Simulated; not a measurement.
ZrO2 (P2_1/c), relaxed with PBE (plane waves, PAW): a = 5.189 Å, b = 5.242 Å, c = 5.379 Å, α = γ = 90.00°, β = 99.67°.

```
Property        Value
--------------  -----
gap (eV)         3.66
ΔH_f (eV/atom)  -3.40
```

Task: The same phase is relaxed and computed with PBEsol in the same code. What are the cell and these values now?

Result: a = 5.1276 Å, b = 5.2116 Å, c = 5.2956 Å, α = γ = 90.00°, β = 99.60°.

* **gap (eV)**: 3.60
* **ΔH_f (eV/atom)**: -3.47

All cells were relaxed under the symmetry of their starts (and spin orders); stability against distortions was not tested throughout. Rows with no word on spin ran without spin polarisation. Spin–orbit coupling is left out wherever it is not named.

Potentials: the earlier of the program's two PAW sets. The files were generated under PBE; for other functionals the program regenerates the frozen cores, and for LDA and PBEsol the local potential too.

The program is a plane-wave DFT code.

Formation energies count from the lowest solids of the elements computed at the same level, not from gases.
